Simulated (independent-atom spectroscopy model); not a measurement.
Electron backscattering and penetration of LiCa₂FeN₂

Material: LiCa₂FeN₂, density 2.964 g/cm³ (from a DFT-relaxed cell). Simulated by single-scattering Monte Carlo in a thick homogeneous target (6000 tracks per energy, so values carry statistical noise): Dirac partial-wave elastic cross sections of free atoms and continuous slowing down by the Joy-Luo formula, without straggling or secondary electrons. Tracks are followed down to 3 % of the beam energy or 100 eV, whichever is larger.

Beam tilt 30° from the normal.

```tsv
beam (keV)	backscatter coefficient	mean exit energy / beam energy	depth holding 99 % of tracks (nm)	median deposition depth (nm)	radius holding 90 % of exits (nm)
3	0.26	0.66	120	39	74
5	0.26	0.66	280	88	170
15	0.25	0.67	1700	570	1100
```

Run: 0.75 s of CPU time on 1 thread of Intel(R) Xeon(R) Processor @ 2.60GHz (shared host), peak memory 0.87 GiB.
